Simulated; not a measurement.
A run. Input:

Input:
```yaml
crystal:
  lattice:
    - [-2.1277719975, 2.1277719975, 4.9445718852]
    - [2.1277719975, -2.1277719975, 4.9445718852]
    - [2.1277719975, 2.1277719975, -4.9445718852]
  atoms:
    - { symbol: Zr, position: [0.0, 0.0, 0.0] }
    - { symbol: In, position: [0.25, 0.75, 0.5] }
    - { symbol: In, position: [0.75, 0.25, 0.5] }
    - { symbol: In, position: [0.5, 0.5, 0.0] }
kpoints:
  mp_grid: { grid: [14, 14, 14] }
  band_path:
    path:
      - [[0.0, 0.0, 0.0], [0.0, 0.0, 0.5], [0.25, 0.25, 0.25], [0.0, 0.5, 0.0], [0.0, 0.0, 0.0], [0.5, 0.5, -0.5], [0.2962948623, 0.7037051377, -0.2962948623]]  # Γ-X-P-N-Γ-M-S
      - [[-0.2962948623, 0.2962948623, 0.2962948623], [0.0, 0.0, 0.0]]  # S_0-Γ
      - [[0.0, 0.0, 0.5], [-0.0925897246, 0.0925897246, 0.5]]  # X-R
      - [[0.5, 0.5, -0.0925897246], [0.5, 0.5, -0.5]]  # G-M
    npoints: 12
hamiltonian:
  xc: r2scan
  pseudopotentials: { paw: { folder: ./paw }, kind: paw }
scf:
  n_extra_bands: 8
  convergence: { dr2_threshold: 0.0000000001 }
  occupations: { method: gaussian, width: 0.1 }
checkpoint: { write: metal.run }
output:
  forces: true
  stress: true
  eigenvalues: true
  cutoff_correction: 700 eV
  dos:
    e_range: [-15.0, 12.0]
    de: 0.05
    nscf_kmesh: { grid: [21, 21, 21] }
    projected: { site_lists: { cell: [In, Zr] } }
```

Output (shortened):

```
Pseudopotential: Zr, paw, valence charge 12
Pseudopotential: In, paw, valence charge 13
Functional definition: r2SCAN
Crystal: 4 atoms, lattice volume = 89.544 Å³
Basis set: ecut = 500 eV, 2275 PW (Γ), exchange–correlation on 180×180×180 points (64 copies of the dense FFT grid, shifted against one another)
Bands: 34, of which v1, the nominal top of the filled ones, is band 26 counted from 1 (25 counted from 0)
Symmetry: 16 space group operations
Space group: I4/mmm (ITA 139), of the structure as read, at distance tolerance 4.5e-5 Å
k-points: 244 of 2744
SCF iter   1: F=—  HF=-21032.604401 eV  |F-HF|=—  |Δ(HF+E_count)|=         —  Δρ=3.95e-2  dr2=3.93e0  dr2_τ=7.39e-2  ethr=3.10e-3  ⟨swp⟩=7.2  Hψ=35452  notcnv=0  defer=5
preconditioner: auto → Kerker (q_TF=auto, 2.484 Å⁻¹)
SCF iter   2: F=—  HF=-21032.036640 eV  |F-HF|=—  |Δ(HF+E_count)|=   5.68e-1  Δρ=2.08e-2  dr2=7.37e-1  dr2_τ=3.01e-2  ethr=3.10e-3  ⟨swp⟩=3.0  Hψ=16605  notcnv=0  defer=646
SCF iter   3: F=—  HF=-21032.047047 eV  |F-HF|=—  |Δ(HF+E_count)|=   1.04e-2  Δρ=8.66e-3  dr2=1.15e-1  dr2_τ=4.34e-3  ethr=1.44e-3  ⟨swp⟩=2.0  Hψ=9643  notcnv=0  defer=646
SCF iter   4: F=—  HF=-21032.044822 eV  |F-HF|=—  |Δ(HF+E_count)|=   2.23e-3  Δρ=1.49e-3  dr2=2.53e-3  dr2_τ=1.50e-4  ethr=2.25e-4  ⟨swp⟩=2.9  Hψ=14675  notcnv=0  defer=642
SCF iter   5: F=—  HF=-21032.046141 eV  |F-HF|=—  |Δ(HF+E_count)|=   1.32e-3  Δρ=4.53e-4  dr2=4.11e-4  dr2_τ=2.97e-5  ethr=4.97e-6  ⟨swp⟩=2.0  Hψ=14245  notcnv=0  defer=638
SCF iter   6: F=—  HF=-21032.046218 eV  |F-HF|=—  |Δ(HF+E_count)|=   7.70e-5  Δρ=1.93e-4  dr2=4.47e-5  dr2_τ=7.87e-7  ethr=8.05e-7  ⟨swp⟩=2.0  Hψ=9234  notcnv=0  defer=638
SCF iter   7: F=—  HF=-21032.046248 eV  |F-HF|=—  |Δ(HF+E_count)|=   2.98e-5  Δρ=4.90e-5  dr2=2.35e-6  dr2_τ=7.07e-8  ethr=8.76e-8  ⟨swp⟩=2.8  Hψ=13688  notcnv=0  defer=638
SCF iter   8: F=—  HF=-21032.046212 eV  |F-HF|=—  |Δ(HF+E_count)|=   3.57e-5  Δρ=1.34e-5  dr2=1.49e-7  dr2_τ=2.39e-9  ethr=4.60e-9  ⟨swp⟩=2.0  Hψ=13586  notcnv=0  defer=638
SCF iter  12: F=-21032.046212 eV  HF=-21032.046212 eV  |F-HF|=0.00e0  |Δ(HF+E_count)|=  1.24e-10  Δρ=1.07e-7  dr2=1.47e-11  dr2_τ=1.74e-13  ethr=1.00e-12  ⟨swp⟩=10.0  Hψ=37955  notcnv=0
SCF 1 converged in 12 iterations: F = -21032.046212 eV  dr2 = 1.47e-11
NSCF: frozen V_eff on 112 k-points
NSCF: frozen V_eff on 726 k-points
SCF converged after 12 iterations
Free energy (F): -21032.046212 eV
Harris-Foulkes:  -21032.046212 eV  (|F-HF|=0.00e0)
Internal energy: -21032.040497 eV  (E = F + TS)
E sigma→0 (E₀):  -21032.043355 eV
Entropy (-TS):   -0.005715 eV (-1.429 meV/atom)
Estimated correction to a cutoff of 700 eV: -0.003096 eV
Fermi energy:    12.915784 eV
--- Per-component energies (eV) ---
  E_band       = -107.324144
  E_kinetic    = 972.097100
  E_local      = -3345.174308  (includes V_loc(G=0)·N_el)
  E_nonlocal   = 1055.406723
  E_hartree    = 1311.529226
  E_xc         = -545.450285
  E_vxc        = -489.434525  (∫ρ·V_xc dr)
  E_paw        = -15686.067922  (= ΣΔE_a)
  E_vpaw       = -955.563269  (= ΣTr[D̂ρ^β])
  E_aug_tail   = -0.000266  (compensation charges beyond the density's cutoff)
  E_vtau       = 32.285969  (kinetic-family band-sum trace: ∫τ·v_τ [+ j·A + Jᵃ·Aᵃ] dr)
  E_ewald      = -4797.112673
  E_core_change = 2.731907  (= ΣΔE_core)
  E_smearing   = -0.005715  (= −TS)
  E_closure    = 0.000000  (closes the sum)
  Σ components = -21032.046212   (vs F -21032.046212, Δ=0.00e0)
  [band-id]    e_kinetic+e_local+e_nonlocal+2·e_hartree+e_vxc+e_vpaw+e_augmentation_tail+e_vtau = -107.324124   (vs E_band -107.324144, Δ=2.01e-5)
--- Forces (eV/Å), atoms counted from 1 ---
  atom   1  Zr     0.00000000     0.00000000     0.00000000
  atom   2  In     0.00000000     0.00000000     0.00000000
  atom   3  In     0.00000000     0.00000000     0.00000000
  atom   4  In     0.00000000     0.00000000     0.00000000
  max |Σ_I F_I| component: 2.43e-17 eV/Å
--- Stress (GPa, compression-positive) ---
       -0.000598       0.000000       0.000000
        0.000000      -0.000598       0.000000
        0.000000       0.000000      -0.000578
  P = ⅓ Tr σ = -0.0006 GPa (-0.006 kbar)
--- Band table (eV; the first three rows and the last of 244) ---
  k-point 0: bands = ["-37.9375", "-15.2849", "-15.2849", "-15.2181", "-2.6029", "-2.3726", "-2.3099", "-2.1514", "-2.1514", "-2.0999", "-2.0999", "-2.0430", "-2.0170", "-2.0130", "-1.8114", "-1.7835", "-1.7835", "-1.7590", "-1.5139", "2.7548", "9.0903", …
  k-point 1: bands = ["-37.9374", "-15.2878", "-15.2865", "-15.2178", "-2.5809", "-2.3565", "-2.2964", "-2.1617", "-2.1404", "-2.1012", "-2.1005", "-2.0361", "-2.0092", "-2.0036", "-1.8259", "-1.7988", "-1.7789", "-1.7707", "-1.5431", "2.8561", "9.1621", …
  k-point 2: bands = ["-37.9370", "-15.2950", "-15.2909", "-15.2172", "-2.5264", "-2.3118", "-2.2566", "-2.1817", "-2.1111", "-2.1056", "-2.1027", "-2.0206", "-1.9917", "-1.9761", "-1.8586", "-1.8399", "-1.8031", "-1.7900", "-1.6078", "3.1592", "9.3480", …
  k-point 243: bands = ["-37.9374", "-15.2845", "-15.2845", "-15.2217", "-2.5876", "-2.4532", "-2.3621", "-2.3621", "-2.2372", "-2.1443", "-2.0588", "-1.9983", "-1.8723", "-1.8723", "-1.7913", "-1.7913", "-1.7639", "-1.6873", "-1.5139", "4.1848", "5.1090", …
```

Cost: roughly 7 core-minutes on shared cores.

The first step of the workflow began from a Materials Project structure, measured or hypothetical; the Crystallography Open Database copy checked does not list it. With Zr and In taken as one species the cell reduces to a smaller one, still I4/mmm, so it may be an ordered model of a mixed-site phase. Whether it is the stable phase at ambient conditions was not checked. The cell was relaxed with r²SCAN under the symmetry of its start; whether a distortion lowers the energy is not shown. No spin polarisation was allowed. Spin–orbit coupling is left out wherever it is not named.

Potentials: the earlier of the program's two PAW sets. The files were generated under PBE; for other functionals the program regenerates the frozen cores, and for LDA and PBEsol the local potential too.

The program is a plane-wave DFT code.
